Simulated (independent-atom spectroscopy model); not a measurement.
# X-ray reflectivity of Nb₂O₅ / Ga₂O₃ / SiC

Simulated: specular X-ray reflectivity by Parratt recursion with Névot-Croce roughness and Henke factors; no beam divergence or background; θ is the grazing angle of incidence, not 2θ. Photon energy 17479.3 eV; layers from the top.

```
layer  density (g/cm³)  thickness (nm)  roughness of its top (nm)
Nb₂O₅             4.21            48.3                       0.94
Ga₂O₃             5.66            23.4                       0.53
  SiC             3.21       substrate                       0.38
```

(θ (°), log₁₀ R): (0.060, -0.01), (0.070, -0.01), (0.080, -0.01), (0.090, -0.01), (0.100, -0.01), (0.110, -0.02), (0.120, -0.02), (0.130, -0.10), (0.140, -0.15), (0.150, -0.47), (0.160, -0.63), (0.170, -1.28), (0.180, -1.43), (0.190, -1.28), (0.200, -2.04), (0.210, -1.36), (0.220, -2.47), (0.230, -2.16), (0.240, -2.71), (0.250, -1.85), (0.260, -2.32), (0.270, -2.56), (0.280, -2.11), (0.290, -3.00), (0.300, -2.83), (0.310, -3.41), (0.320, -2.68), (0.330, -2.51), (0.340, -3.90), (0.350, -2.78), (0.360, -2.84), (0.370, -4.10), (0.380, -3.36), (0.390, -4.51), (0.400, -3.13), (0.410, -3.08), (0.420, -4.23), (0.430, -3.25), (0.440, -3.37), (0.450, -5.09)

The reflectivity stays below one half from 0.15° on. Away from its ends the grid shows 11 minima deeper than 0.02 in log₁₀ R, and log₁₀ R is -5.1 at 0.45°. Above the critical angle this step would barely resolve the fastest fringes.
